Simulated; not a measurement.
BP (zinc blende, F-43m) under volume change, DFT-PBE with PAW potentials, scaled uniformly.

```tsv
V (Å³/atom)	E − E(relaxed) (meV/atom)	P (GPa)	gap on the k-mesh (eV)
10.702	56.1	18.28	1.12
11.055	23.7	11.29	1.17
11.407	5.7	5.25	1.21
11.760	0.0	0.02	1.25
12.113	5.1	-4.51	1.29
12.466	19.4	-8.43	1.33
12.819	41.8	-11.81	1.36
```

### Question
What does a third-order Birch–Murnaghan fit give for V₀, B₀ and B′?

### Answer
V₀ = 11.76 Å³/atom, B₀ = 162 GPa, B′ = 3.8.

### Question
How does the gap respond to pressure near equilibrium?

### Answer
dE_g/d ln V ≈ 1.3 eV, so dE_g/dP = −(dE_g/d ln V)/B₀ ≈ -8.3 meV/GPa (for the gap sampled on this mesh).

The cell was relaxed with PBE under the symmetry of its start.

Potentials: the earlier of the program's two PAW sets.
